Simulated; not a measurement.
HfTl2PbS4 at a changed volume — electric field gradients

The cell is a refined structure from the COD, relaxed with PBE at fixed cell and then changed (volume scaled by 0.97).

```cif
data_HfTl2PbS4
_symmetry_space_group_name_H-M 'C2/c'
_symmetry_Int_Tables_number 15
_cell_length_a 15.3132
_cell_length_b 8.1424
_cell_length_c 6.6425
_cell_angle_alpha 90.000
_cell_angle_beta 109.265
_cell_angle_gamma 90.000
loop_
_atom_site_label
_atom_site_type_symbol
_atom_site_symmetry_multiplicity
_atom_site_Wyckoff_symbol
_atom_site_fract_x
_atom_site_fract_y
_atom_site_fract_z
Hf Hf 4 e 0.5000 0.6212 0.2500
Tl Tl 8 f 0.7491 0.8740 0.2309
Pb Pb 4 e 0.5000 0.1231 0.2500
S9 S 8 f 0.5964 0.6020 0.0035
S13 S 8 f 0.6070 0.8373 0.4635
```

One atom of each set is listed; the run and its k-mesh use a cell of 16 atoms with edges of 8.67, 8.67, 6.64 Å.

The numbers come from a DFT calculation (PBE, plane waves and PAW, scalar-relativistic, 420 eV cutoff, Γ-centred 4×4×5 k-points, Fermi–Dirac smearing 0.02 eV).

Conventions: |V_zz| ≥ |V_yy| ≥ |V_xx|, η = (V_xx − V_yy)/V_zz, C_Q = eQV_zz/h.

¹⁷⁹Hf: I = 9/2, Q = 3793 mb; 33S: I = 3/2, Q = -69.40 mb. Nuclear quadrupole moments: year-2017 set (Pyykkö).

(1) What field gradients does the calculation give at each kind of site?

## Answers

(1) 

```
site  atoms                                                    first shell  V_xx, V_yy, V_zz (10²¹ V/m²)     η  C_Q (MHz)
  Hf      2                                             6 S at 2.50–2.58 Å            -0.62, -1.31, 1.93  0.36        177
  Tl      4                        6 S at 3.00–3.30 Å; also 1 Tl at 3.68 Å             0.16, 6.97, -7.13  0.96          –
  Pb      2                                             6 S at 2.90–2.93 Å            -1.72, -3.38, 5.10  0.33          –
  S9      4       2 Hf at 2.55–2.58 Å, 1 Pb at 2.90 Å, 3 Tl at 3.07–3.24 Å            -1.24, -2.31, 3.55  0.30      -5.97
 S13      4  1 Hf at 2.50 Å; also 2 Pb at 2.91–2.93 Å, 3 Tl at 3.00–3.30 Å             0.84, 2.81, -3.65  0.54       6.13
```

At S9 V_zz points along its one bond to Pb (within 4°). At S13 V_zz points along its bond to Hf (within 3°).

Tl, Pb have no stable isotope with a ground-state quadrupole moment in the table, so no C_Q is given.

Spin–orbit coupling is left out, which by the program's warning shifts gradients at and beside heavy atoms such as Pb and Tl by some per cent, and by up to a factor of two. Where η is near 1 the sign of V_zz means little.

Hardware: 1 thread of Arm Neoverse V2 (aarch64; 8 cores open to the job, memory cap 3.0 GiB, no GPU), a shared host with a load of 0.5 a core. Wall time 92 s, CPU time 93 s, peak memory 1.2 GiB.
